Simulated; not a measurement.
Input:

Input:
```yaml
crystal:
  lattice:
    - [-1.7314605347, 1.7314605347, 5.8683455706]
    - [1.7314605347, -1.7314605347, 5.8683455706]
    - [1.7314605347, 1.7314605347, -5.8683455706]
  atoms:
    - { symbol: Ta, position: [0.750168675, 0.250168675, 0.5] }
    - { symbol: Ta, position: [0.000168675, 0.000168675, 0.0] }
    - { symbol: As, position: [0.332431325, 0.832431325, 0.5] }
    - { symbol: As, position: [0.582431325, 0.582431325, 0.0] }
kpoints:
  mp_grid: { grid: [17, 17, 17] }
  band_path:
    path:
      - [[0.0, 0.0, 0.0], [0.0, 0.0, 0.5], [0.25, 0.25, 0.25], [0.0, 0.5, 0.0], [0.0, 0.0, 0.0], [0.5, 0.5, -0.5], [0.2717637557, 0.7282362443, -0.2717637557]]  # Γ-X-P-N-Γ-M-S
      - [[-0.2717637557, 0.2717637557, 0.2717637557], [0.0, 0.0, 0.0]]  # S_0-Γ
      - [[0.0, 0.0, 0.5], [-0.0435275114, 0.0435275114, 0.5]]  # X-R
      - [[0.5, 0.5, -0.0435275114], [0.5, 0.5, -0.5]]  # G-M
    npoints: 12
basis: { xc_grid: 2 }
hamiltonian:
  xc: pbe
  pseudopotentials: { paw: { folder: ./paw }, kind: paw }
scf:
  n_extra_bands: 8
  convergence: { dr2_threshold: 0.0000000001 }
  occupations: { method: gaussian, width: 0.05 }
checkpoint: { write: metal.run }
output:
  forces: true
  stress: true
  eigenvalues: true
  cutoff_correction: 700 eV
  dos:
    e_range: [-15.0, 12.0]
    de: 0.05
    nscf_kmesh: { grid: [25, 25, 25] }
    projected: { site_lists: { cell: [As, Ta] } }
```

Output (shortened):

```
basis.fft_grid_basis auto: the FFT boxes are laid along the combinations [[1, 0, 1], [0, 1, 1], [0, 0, 1]] of the cell's own vectors, 3.463, 3.463 and 6.359 Å …
Pseudopotential: Ta, paw, valence charge 13
Pseudopotential: As, paw, valence charge 15
Functional definition: PBE
Crystal: 4 atoms, lattice volume = 70.372 Å³
Basis set: ecut = 420 eV, 1395 PW (Γ), FFT grids on a1+a3, a2+a3, a3, exchange–correlation on 48×48×90 points (8 copies of the dense FFT grid, shifted against one another)
Bands: 36, of which v1, the nominal top of the filled ones, is band 28 counted from 1 (27 counted from 0)
Symmetry: 8 space group operations
Space group: I41md (ITA 109), of the structure as read, at distance tolerance 4.1e-5 Å
k-points: 405 of 4913 (time reversal used)
SCF iter   1: F=—  HF=-29581.366527 eV  |F-HF|=—  |Δ(HF+E_count)|=         —  Δρ=4.27e-2  dr2=1.44e0  ethr=3.10e-3  ⟨swp⟩=5.5  Hψ=51513  notcnv=0  defer=101
preconditioner: auto → Kerker (q_TF=auto, 2.626 Å⁻¹)
SCF iter   2: F=—  HF=-29581.095826 eV  |F-HF|=—  |Δ(HF+E_count)|=   2.71e-1  Δρ=2.58e-2  dr2=5.22e-1  ethr=2.58e-3  ⟨swp⟩=2.0  Hψ=20312  notcnv=0  defer=721
SCF iter   3: F=—  HF=-29580.951985 eV  |F-HF|=—  |Δ(HF+E_count)|=   1.44e-1  Δρ=4.65e-3  dr2=1.86e-2  ethr=9.31e-4  ⟨swp⟩=2.0  Hψ=26563  notcnv=0  defer=721
SCF iter   4: F=—  HF=-29580.935853 eV  |F-HF|=—  |Δ(HF+E_count)|=   1.61e-2  Δρ=1.90e-3  dr2=2.94e-3  ethr=3.32e-5  ⟨swp⟩=2.0  Hψ=26908  notcnv=0  defer=721
SCF iter   5: F=—  HF=-29580.936026 eV  |F-HF|=—  |Δ(HF+E_count)|=   1.73e-4  Δρ=5.49e-4  dr2=2.52e-4  ethr=5.26e-6  ⟨swp⟩=2.1  Hψ=26303  notcnv=0  defer=721
SCF iter   6: F=—  HF=-29580.935974 eV  |F-HF|=—  |Δ(HF+E_count)|=   5.20e-5  Δρ=1.11e-4  dr2=1.14e-5  ethr=4.50e-7  ⟨swp⟩=2.0  Hψ=24377  notcnv=0  defer=721
SCF iter   7: F=—  HF=-29580.935962 eV  |F-HF|=—  |Δ(HF+E_count)|=   1.19e-5  Δρ=3.21e-5  dr2=6.52e-7  ethr=2.04e-8  ⟨swp⟩=2.6  Hψ=22287  notcnv=0  defer=721
SCF iter   8: F=—  HF=-29580.935964 eV  |F-HF|=—  |Δ(HF+E_count)|=   1.83e-6  Δρ=5.64e-6  dr2=2.87e-8  ethr=1.16e-9  ⟨swp⟩=2.0  Hψ=24175  notcnv=0  defer=721
SCF iter  10: F=-29580.935964 eV  HF=-29580.935964 eV  |F-HF|=5.46e-11  |Δ(HF+E_count)|=  1.96e-10  Δρ=2.55e-7  dr2=6.60e-11  ethr=1.00e-12  ⟨swp⟩=8.3  Hψ=71197  notcnv=0
SCF 1 converged in 10 iterations: F = -29580.935964 eV  dr2 = 6.60e-11
NSCF: frozen V_eff on 112 k-points
NSCF: frozen V_eff on 1183 k-points
SCF converged after 10 iterations
Free energy (F): -29580.935964 eV
Harris-Foulkes:  -29580.935964 eV  (|F-HF|=5.46e-11)
Internal energy: -29580.935529 eV  (E = F + TS)
E sigma→0 (E₀):  -29580.935747 eV
Entropy (-TS):   -0.000435 eV (-0.109 meV/atom)
Estimated correction to a cutoff of 700 eV: -0.002909 eV
Fermi energy:    16.449135 eV
--- Per-component energies (eV) ---
  E_band       = -586.637267
  E_kinetic    = 984.479294
  E_local      = -4602.327304  (includes V_loc(G=0)·N_el)
  E_nonlocal   = -807.914290
  E_hartree    = 2444.845329
  E_xc         = -785.433018
  E_vxc        = -617.974267  (∫ρ·V_xc dr)
  E_paw        = -20637.403375  (= ΣΔE_a)
  E_vpaw       = -432.591377  (= ΣTr[D̂ρ^β])
  E_aug_tail   = 0.000202  (compensation charges beyond the density's cutoff)
  E_ewald      = -6177.182368
  E_smearing   = -0.000435  (= −TS)
  E_closure    = 0.000000  (closes the sum)
  Σ components = -29580.935964   (vs F -29580.935964, Δ=0.00e0)
  [band-id]    e_kinetic+e_local+e_nonlocal+2·e_hartree+e_vxc+e_vpaw+e_augmentation_tail = -586.637082   (vs E_band -586.637267, Δ=1.85e-4)
--- Forces (eV/Å), atoms counted from 1 ---
  atom   1  Ta     0.00000000     0.00000000    -0.00014662
  atom   2  Ta     0.00000000     0.00000000    -0.00014662
  atom   3  As     0.00000000     0.00000000     0.00014567
  atom   4  As     0.00000000     0.00000000     0.00014567
  max |Σ_I F_I| component: 1.90e-6 eV/Å
--- Stress (GPa, compression-positive) ---
        0.001464       0.000000       0.000000
        0.000000       0.001464       0.000000
        0.000000       0.000000      -0.000042
  P = ⅓ Tr σ = 0.0010 GPa (0.010 kbar)
--- Band table (eV; the first three rows and the last of 405) ---
  k-point 0: bands = ["-51.9302", "-51.9205", "-19.3270", "-19.3270", "-19.2972", "-19.2936", "-19.2817", "-19.2809", "-19.2809", "-19.2801", "-19.2780", "-19.2697", "-18.4908", "-18.4349", "-18.4349", "-18.3129", "-18.3129", "-18.2519", "2.5037", "4.9808", …
  k-point 1: bands = ["-51.9299", "-51.9203", "-19.3283", "-19.3278", "-19.2966", "-19.2924", "-19.2866", "-19.2834", "-19.2806", "-19.2781", "-19.2753", "-19.2697", "-18.4880", "-18.4395", "-18.4382", "-18.3182", "-18.3150", "-18.2516", "2.5948", "5.0166", …
  k-point 2: bands = ["-51.9288", "-51.9198", "-19.3323", "-19.3284", "-19.2970", "-19.2915", "-19.2908", "-19.2879", "-19.2793", "-19.2775", "-19.2718", "-19.2694", "-18.4809", "-18.4511", "-18.4478", "-18.3325", "-18.3212", "-18.2510", "2.8588", "5.1106", …
  k-point 404: bands = ["-51.9253", "-51.9252", "-19.3334", "-19.3333", "-19.2923", "-19.2917", "-19.2833", "-19.2814", "-19.2779", "-19.2769", "-19.2727", "-19.2723", "-18.4552", "-18.4466", "-18.3715", "-18.3709", "-18.3053", "-18.2996", "3.5271", "3.5349", …
```

Cost: very roughly 7 core-minutes on shared cores.

Space group I4_1md. The cell was relaxed with PBE under the symmetry of its start. No spin polarisation was allowed. A small band overlap can be real or an error of a semilocal functional. Spin–orbit coupling is left out wherever it is not named.

Potentials: the earlier of the program's two PAW sets.

The program is a plane-wave DFT code.
